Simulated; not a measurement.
The relaxed structure here is a generated cell of Hf: the first start was made by placing the elements on the sites of a structure type, and the end was not matched to a known phase here, so it may be hypothetical. Known forms of Hf include space group No. 194.

One stationary structure of Hf. These are r2SCAN (plane waves to 500 eV, PAW, scalar-relativistic) values and carry that method's errors.

```xyz
1
Lattice="0.0000 2.2386 2.2386 2.2386 0.0000 2.2386 2.2386 2.2386 0.0000" Properties=species:S:1:pos:R:3 pbc="T T T"
Hf     0.0000     0.0000     0.0000
```

Q: Find the space group and the Wyckoff positions (tolerance 0.01 Å).

A: Space group Fm-3m (No. 225); a = b = c = 4.4772 Å, α = β = γ = 90.00°

```json
[
 {"atom": "Hf", "site": "4a", "symmetry": "m-3m", "x": "0.0000", "y": "0.0000", "z": "0.0000"}
]
```

This is the fcc (Cu type).

Q: Give the shortest distances between elements (the closest pairs, up to four, under 3.6 Å).

A: Hf–Hf 3.17 Å.

- Volume per atom: 22.44 Å³
- Density: 13.21 g/cm³
- Band gap: no gap (metallic)
- Density of states at the Fermi level: about 1.3 states/eV/atom (0.05 eV Fermi–Dirac broadening, 18×18×18 k-mesh)

No spin polarisation in the result.

The run could not lose the symmetry of its start, so the end can be a saddle point.

It was reached from a disturbed copy of a Pm-3m (No. 221) cell (AFLOW prototype A_cP1_221_a (A_h)), against which it lies -1.12 eV/atom.
